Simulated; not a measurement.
**CsTlF4, one structure, two calculations**

Cell: a computed structure from the Materials Project (it need not be an observed phase).

Space group Pbcm (No. 57); a = 6.5644, b = 8.4582, c = 8.5416 Å.

| site | Wyckoff | site symmetry | x | y | z |
| --- | --- | --- | --- | --- | --- |
| Cs | 4d | ..m | 0.4834 | 0.8022 | 0.2500 |
| Tl | 4a | -1 | 0.0000 | 0.0000 | 0.5000 |
| F9 | 8e | 1 | 0.7055 | 0.9324 | 0.5563 |
| F13 | 4d | ..m | 0.9025 | 0.9798 | 0.2500 |
| F17 | 4c | 2.. | 0.8821 | 0.2500 | 0.5000 |

One atom of each set is listed.

First run. Level of theory: DFT, PBE, plane waves and PAW, scalar-relativistic, 420 eV cutoff, Γ-centred 3×3×3 k-points, Fermi–Dirac smearing 0.02 eV.

| site | V_zz (10²¹ V/m²) | η |
| --- | --- | --- |
| Cs | 5.46 | 0.54 |
| Tl | -25.5 | 0.11 |
| F9 | 15.01 | 0.03 |
| F13 | 11.96 | 0.23 |
| F17 | 11.11 | 0.29 |

Second run. The same atoms and settings, except that the cutoff is 350 eV.

(1) Given the first result, estimate the second.

Results:

(1) 

| site | V_zz | η | change of V_zz |
| --- | --- | --- | --- |
| Cs | 5.47 | 0.54 | +0.01 |
| Tl | -25.3 | 0.11 | +0.14 |
| F9 | 14.74 | 0.03 | -0.27 |
| F13 | 11.77 | 0.23 | -0.19 |
| F17 | 10.93 | 0.29 | -0.18 |

The largest change of V_zz is on F9, from 15.01 to 14.74. In per cent, |V_zz| changes by 0 on Cs, -1 on Tl, -2 on F (all sites that start above 0.5).

Spin–orbit coupling is left out, which by the program's warning shifts gradients at and beside heavy atoms such as Tl by some per cent, and by up to a factor of two.
For the first run: The largest force is 0.3 eV/Å, so the atoms aren't at the calculated equilibrium and relaxing them would move these values.

Of two timed runs behind this (inputs of 24 atoms), the shorter took 34 s of wall time and the longer 41 s, on one thread of Arm Neoverse V2. Launch command: `dft run input.yaml --threads 1 --pin off --max-ram 2560MiB --backend cpu --events-out ev --progress --plain --runs-dir out`. The hosts were shared, and the program was a development build.
